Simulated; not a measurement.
# ScCo2: reading a single point

```
CELL_PARAMETERS angstrom
0.00000 3.40615 3.40615
3.40615 0.00000 3.40615
3.40615 3.40615 0.00000
ATOMIC_POSITIONS crystal
Sc 0.00000 0.00000 0.00000
Sc 0.25000 0.25000 0.25000
Co 0.62500 0.62500 0.62500
Co 0.12500 0.62500 0.62500
Co 0.62500 0.62500 0.12500
Co 0.62500 0.12500 0.62500
```

Level: PBE, no spin polarisation; 420 eV; 7×7×7 Γ-centred mesh; gaussian occupations (width 0.0137 eV); the program, fixed geometry.

(1) Describe some of the short contacts.

(2) Give the Bader charges.

(3) Are the atoms at rest?

(4) Is there a gap?

(5) What is the formation energy?

(6) Is the cell too large or too small?

Origin: a database entry at a rescaled volume. Caveats: no spin polarisation, so a magnetic state may lie lower.

## Answers

(1) Co–Co at 2.41 Å: least valence density 0.40 e/Å³ and ELF 0.28 there. Sc–Co at 2.82 Å: least valence density 0.20 e/Å³ and ELF 0.20 there. Sc–Sc at 2.95 Å: least valence density 0.12 e/Å³ and ELF 0.07 there. Both are smooth PAW fields, read partly inside the augmentation spheres.

(2) Bader charges in e: Sc +1.39, Co -0.70. In the mean Sc gives up most and Co takes most.

(3) The forces vanish by the symmetry of the sites.

(4) It is a metal, with about 8.2 states/eV a cell as the mean within 0.25 eV of the Fermi level, mostly Co d (87 %).

(5) -0.34 eV an atom against the elements' usual phases (free molecules for gases, crystals otherwise, with no correction for O₂ or N₂), so it is bound against them; other compounds may still compete. Relaxing would lower it.

(6) The pressure is 2.0 GPa (compression positive), so with the atoms held at these fractions the cell would first expand.

The run behind this (6 atoms in its input) took 37 s (wall time) on one thread (processor not recorded). The program was a development build.
